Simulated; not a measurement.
Values for one crystal, relaxed and computed with an electronic-structure code at the r²SCAN level (PAW); other levels are named.

* **Volume per atom**: 10.66 Å³
* **Electronic character**: metallic (no gap)
* **Pressure derivative B′**: 5.4
* **Bulk modulus (Birch–Murnaghan fit)**: 2070 kbar
* **Density of states at the Fermi level**: 0.49 states/eV per atom (mean over ±0.08 eV)
* **Formation energy from the elements (no fitted shifts)**: -530 meV/atom

### Question
Which of these materials gives this?
A) NiSb, NiAs type
B) SrGaSi, P-6m2 (Sr on 1a, Ga on 1d, Si on 1f)
C) SiW, rock salt
D) SiNi2, Pnma (Ni on 4c, Ni on 4c, Si on 4c)

### Answer
D, SiNi2, Pnma (Ni on 4c, Ni on 4c, Si on 4c)

Symmetry was held in the r²SCAN relaxation. The workflow began spin-polarised and lost its moments. The references are the lowest solids computed at this level, not always the standard phases.

Potentials: the later of the program's two PAW sets.
